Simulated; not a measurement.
## Screening candidate structures of Cu4Bi2S

Level of theory: DFT PBE, scalar-relativistic, plane waves, PAW. The screen uses 420 eV, coarse Γ-centred meshes (up to 0.6 Å⁻¹ on the start cell), Gaussian smearing of 0.15 eV, tolerances of 0.08 eV/Å and 0.8 GPa and 16 steps at most, with the symmetry of each start kept. Magnetic atoms start with parallel moments. Energies are free energies per atom, good to about 0.1 eV/atom between metallic cells, end volumes are rough, and groups of ends are read at 0.1 Å.

The candidates are structure types from databases with the species swapped and random cells on Wyckoff sites, with guessed sizes. Not shown: 3 further candidates, unfinished, in doubt or set aside.

| # | made from | sites | V start (Å³/atom) |
| --- | --- | --- | --- |
| 1 | random sites (P4/mmm) | Cu 4o; Bi 1d, 1a; S 1b | 21.2 |
| 2 | random sites (P6mm) | Cu 1a, 3c; Bi 2b; S 1a | 22.5 |
| 3 | random sites (F-43m) | Cu 16e; Bi 4d, 4b; S 4c | 19.1 |
| 4 | random sites (P6/mmm) | Cu 2c, 2d; Bi 2e; S 1a | 19.2 |
| 5 | random sites (P6/mmm) | Cu 3f, 1a; Bi 2d; S 1b | 21.6 |
| 6 | random sites (P6/mmm) | Cu 2d, 2c; Bi 2e; S 1b | 19.8 |
| 7 | random sites (F-43m) | Cu 16e; Bi 4b, 4c; S 4d | 21.4 |
| 8 | ZrV2Ga4 cell (I4/mmm) | Cu 8h; Bi 4d; S 2a | 17.6 |
| 9 | random sites (P6/mmm) | Cu 3g, 1b; Bi 2e; S 1a | 22.4 |
| 10 | random sites (P6/mmm) | Cu 4h; Bi 2c; S 1a | 20.0 |
| 11 | random sites (P4/mmm) | Cu 2f, 2e; Bi 1a, 1d; S 1c | 20.0 |
| 12 | random sites (P6/mmm) | Cu 4h; Bi 2c; S 1b | 21.0 |
| 13 | random sites (P-6m2) | Cu 2g, 1c, 1e; Bi 1a, 1f; S 1b | 23.5 |
| 14 | random sites (P-3m1) | Cu 2d, 2c; Bi 2d; S 1b | 19.2 |
| 15 | K2PdBr4 cell (P4/mmm) | Cu 4j; Bi 2e; S 1a | 20.8 |
| 16 | random sites (P6/mmm) | Cu 3f, 1a; Bi 2e; S 1b | 21.1 |
| 17 | random sites (P6mm) | Cu 2b, 1a, 1a; Bi 2b; S 1a | 24.1 |

Task: Which candidates end lowest after the short relaxation, and how do the others rank?

Result: The lowest end has space group P6/mmm (No. 191) and 22.4 Å³/atom; candidates 4 and 6 both fall into it. The lowest start before relaxing, candidate 5, ends 0.21 eV/atom higher, so unrelaxed energies would have misled. 2 other ends lie within 0.1 eV/atom of it, so the top isn't resolved yet.

```csv
#,E start (eV/atom),E end (eV/atom),end group,V end (Å³/atom),finished,same end as
4,0.42,0.00,P6/mmm,22.4,yes,-
6,0.86,0.00,P6/mmm,22.4,yes,4
14,0.54,0.02,P-3m1,19.3,yes,-
3,0.43,0.08,F-43m,21.0,yes,-
7,0.71,0.08,F-43m,20.7,yes,3
15,0.28,0.11,P4/mmm,19.5,yes,-
8,0.56,0.11,I4/mmm,19.1,stopped early,-
2,1.16,0.17,P6mm,18.9,stopped early,-
5,0.26,0.21,P6/mmm,19.3,yes,-
11,0.64,0.36,P4/mmm,20.9,yes,-
17,0.84,0.44,P6mm,21.8,yes,-
13,0.96,0.45,P-6m2,26.6,yes,-
9,2.09,0.47,P6/mmm,29.9,yes,-
16,1.99,0.47,P6/mmm,29.9,yes,9
12,1.37,0.48,P6/mmm,22.9,yes,-
10,2.75,0.71,P6/mmm,26.0,yes,-
1,3.60,1.06,P4/mmm,38.9,yes,-
```

Energies count from the lowest end; groups are read at 0.1 Å. Cells stopped early, at the step cap or the time limit, are upper bounds. Ends are matched loosely, so a merged end can be a slightly distorted copy, and ends listed apart can be strained forms of one structure.

Spin–orbit coupling, which can matter for Bi, is left out. No Hubbard U is applied to the 3d shell of Cu. The starting moments died out in the four lowest ends; another start or a finer mesh might hold them. The runs shown took about 45 CPU minutes on Arm Neoverse V1, a shared host. Some candidate types were left out of the draw beforehand, so a known form may be missing.
